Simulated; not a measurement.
Input deck for the program, then the block of the output on the nuclei.

The cell is a COD entry, relaxed with PBE at fixed cell and then changed (volume scaled by 1.04, ions relaxed).

```yaml
crystal:
  lattice:
    - [1.9908184559, 1.1493995714, 9.2629758216]
    - [-1.9908184559, 1.1493995714, 9.2629758216]
    - [0.0, -2.2987991429, 9.2629758216]
  atoms:
    - { symbol: Bi, position: [0.5973248577, 0.5973248577, 0.5973248577] }
    - { symbol: Bi, position: [0.4026751423, 0.4026751423, 0.4026751423] }
    - { symbol: Se, position: [0.7954369594, 0.7954369594, 0.7954369594] }
    - { symbol: Se, position: [0.2045630406, 0.2045630406, 0.2045630406] }
    - { symbol: Se, position: [0.0, 0.0, 0.0] }
kpoints:
  mp_grid: { grid: [14, 14, 14] }
scf:
  occupations: { method: fermi_dirac, width: 0.05 }
hamiltonian:
  xc: pbe
  pseudopotentials: { kind: paw }
output:
  forces: true
  stress: true
  populations: true
  efg: { quadrupole_moments_barn: { Bi: -0.516 }, contact_densities: true }
relax:
  f_tol: 0.02
  max_steps: 60
```

```sh
dft run input.yaml --threads 1 --pin off --max-ram 3072MiB --backend cpu --events-out ev --progress --plain --runs-dir out
```

The run relaxes the ions first, and the block belongs to the relaxed positions.

Of the output, the block on the nuclei alone is shown; the set-up, the SCF iterations, energies, forces and stress are cut. One atom of each set with nearly equal values is shown.

```
--- PAW observables at the nuclei: V_zz in 10²¹ V/m², potentials from the cell's mean, atoms counted from 1 ---
  atom   1  Bi V_zz =    +2.025705   η = 0.0000   by run symmetry: allowed   C_q = -25.2744 MHz
            electrostatic potential = -17830.290126 V   contact ρ = 17906674.999866 e/Å³
  atom   3  Se V_zz =    +3.233978   η = 0.0000   by run symmetry: allowed
            electrostatic potential = -4713.998855 V   contact ρ = 262897.306946 e/Å³
  atom   5  Se V_zz =    +9.253657   η = 0.0000   by run symmetry: allowed
            electrostatic potential = -4714.130601 V   contact ρ = 262887.881368 e/Å³
```

The relaxation (4 steps) took 2.4 min of wall time (2.4 min of CPU time) and 1.6 GiB at its peak, on 1 thread of Intel Xeon 6975P-C (Granite Rapids) (x86_64; 16 cores open to the job, memory cap 3.0 GiB, no GPU), a shared host with a load of 0.4 a core.

The run finds no gap above 0.1 eV (a metal, or nearly one), so the gradients can move by 10 % or more with the k-mesh. Spin–orbit coupling is left out, which by the program's warning shifts gradients at and beside heavy atoms such as Bi by some per cent, and by up to a factor of two. Semilocal functionals make gaps too small and can close them, so the real compound need not be a metal. At this changed cell the PBE pressure is 9 GPa.
